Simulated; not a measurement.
Given:

AgW:
```xyz
2
Lattice="0.0000 2.6333 2.6333 2.6333 0.0000 2.6333 2.6333 2.6333 0.0000" Properties=species:S:1:pos:R:3 pbc="T T T"
Ag     0.0000     0.0000     0.0000
W      2.6333     2.6333     2.6333
```

This is the PBEsol-relaxed structure.

### Question
All from PBEsol in a plane-wave PAW code, unless another level is named. Estimate the highest zone-centre frequency.

### Answer
151 cm⁻¹.

### Question
And the bulk modulus (Birch–Murnaghan fit)?

### Answer
173 GPa.

Space group Fm-3m (rock salt). The start of the workflow was typed in or built on a structure type; neither database checked (COD, Materials Project) lists it. Its standing as an ambient phase is unchecked. Symmetry was held in the PBEsol relaxation. At this level the phase is mechanically unstable. The run is not spin-polarised. Its formation energy is positive at this level, so the cell may be metastable or incomplete. As this level gives no gap, phonon frequencies hold no LO–TO term and depend on the k-mesh and smearing (Fermi–Dirac, 0.1 eV here). Spin–orbit coupling is left out wherever it is not named.

Potentials: the earlier of the program's two PAW sets. The files were generated under PBE; for other functionals the program regenerates the frozen cores, and for LDA and PBEsol the local potential too.
